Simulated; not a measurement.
Data:

WSe2:
```cif
data_Se2W
_chemical_formula_sum 'W1 Se2'
_space_group_name_H-M_alt 'P 1'
_space_group_IT_number 1
_cell_length_a 3.29560
_cell_length_b 3.29560
_cell_length_c 7.37688
_cell_angle_alpha 90.000
_cell_angle_beta 90.000
_cell_angle_gamma 120.000
loop_
_space_group_symop_operation_xyz
  'x, y, z'
loop_
_atom_site_label
_atom_site_type_symbol
_atom_site_fract_x
_atom_site_fract_y
_atom_site_fract_z
_atom_site_occupancy
W1 W 0.00000 0.00000 0.00000 1
Se1 Se 0.33333 0.66667 0.23326 1
Se2 Se 0.66667 0.33333 0.76674 1
```

This is the PBE-relaxed structure.

Question: All from PBE in a plane-wave PAW code, unless another level is named. Predict the electronic character.

Answer: metallic (no gap).

Question: Give the density of states at the Fermi level.

Answer: 0.31 states/eV per atom (mean over ±0.08 eV).

Space group P-3m1 (CdI2 type). The cell is a constructed one: a structure type filled with these elements; the Crystallography Open Database copy checked does not list it. It is not the phase usual at ambient conditions (space group No. 194). Symmetry was held in the PBE relaxation; its stability against distortions is not shown here. No spin polarisation was allowed. A crystal of weakly bound layers computed without a dispersion correction: the cell and the soft elastic constants depend strongly on that. Scalar-relativistic: spin–orbit coupling is off unless named, which matters more the heavier the elements.

Potentials: the later of the program's two PAW sets.
